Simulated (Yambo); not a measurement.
Yambo input for a free-standing MoSe2 monolayer (symmetry P-6m2, slab cell 16.3 Å high) (a = b = 3.283 Å, c = 16.300 Å, α = β = 90.00°, γ = 120.00°), on norm-conserving PBE (stringent potentials; Quantum ESPRESSO, 104 Ry, without SOC) wavefunctions on a 24×24×1 mesh:

```
rim_cut
optics
chi
dipoles
kernel
RandQpts= 1000000
RandGvec= 2 Ry
CUTGeo= "slab z"
FFTGvecs= 30 Ry
Chimod= "HARTREE"
NGsBlkXd= 2 Ry
% QpntsRXd
 1 | 1 |
%
% BndsRnXd
 20 | 59 |
%
GrFnTpXd= "R"
% EnRngeXd
 0.0 | 20.0 | eV
%
% DmRngeXd
 0.2 | 0.2 | eV
%
CGrdSpXd= 50
ETStpsXd= 161
% LongDrXd
 1.0 | 0.0 | 0.0 |
%
```

First lines of the file o-*.alpha_q1_inv_rpa_dyson:

```
Polarizability  ( -<<X>> ) @ Q(1):   1.00000000     0.00000000     0.00000000    [q->0 direction]
#
# Polarizability units: length
#
# [ X ] Hartree size     :   67
# [GEN] GF Energies     : Perdew, Burke & Ernzerhof(X)+Perdew, Burke & Ernzerhof(C)
# [GEN] Green`s Function     : Retarded
#
# [GEN] Gauge     : Length
# [GEN] [r,Vnl] included     : yes
#
#    E[1] [eV]     Im(alpha)     Re(alpha)     Im(alpha_o)     Re(alpha_o)
#
     0.000000     0.10910E-11     14.94989     0.80699E-17     15.78726
     0.125000     0.083137     14.97508     0.091341     15.81488
     0.250000     0.169004     15.05139     0.185836     15.89863
     0.375000     0.260627     15.18120     0.286993     16.04123
     0.500000     0.361692     15.36872     0.399116     16.24753
     0.625000     0.477088     15.62039     0.527965     16.52501
     0.750000     0.613823     15.94562     0.681869     16.88459
     0.875000     0.782710     16.35784     0.873818     17.34194
     1.000000     1.001811     16.87605     1.125722     17.91936
     1.125000     1.304081     17.52652     1.477951     18.64769
     1.250000     1.755685     18.34063     2.012267     19.56336
     1.375000     2.497144     19.32500     2.903204     20.66957
     1.500000     3.756731     20.30308     4.430468     21.73407
     1.625000     5.414432     20.74883     6.412041     22.09743
     1.750000     6.731109     20.84353     7.943252     22.03497
     1.875000     8.002562     21.14079     9.418403     22.18357
     2.000000     9.476887     21.79020     11.16810     22.70583
     2.125000     12.01642     22.60634     14.19816     23.18135
     2.250000     15.99782     22.31192     18.60294     21.92220
     2.375000     19.94077     19.14558     21.88442     17.38546
     2.500000     21.08256     14.47443     21.54986     12.41180
     2.625000     19.52509     11.02606     19.01179     9.710294
     2.750000     17.51999     10.20586     16.92746     9.709195
     2.875000     17.14700     10.92840     16.85685     10.76199
     3.000000     18.80378     11.19290     18.71342     10.93244
     3.125000     21.03950     9.372913     20.73237     8.885213
     3.250000     21.98505     6.188857     21.22180     5.848823
     3.375000     21.03162     2.765680     20.00306     2.928101
     3.500000     18.80174     1.123358     17.91579     1.800133
     3.625000     17.49559     0.597509     16.85313     1.553668
     3.750000     16.50350     0.148459     16.13804     1.370986
```
(The file goes on to the top of the energy range; α is in bohr.) Convergence of the RPA response with its 24×24×1 mesh was not tested.

Geometry relaxed with PBE+D3(BJ).
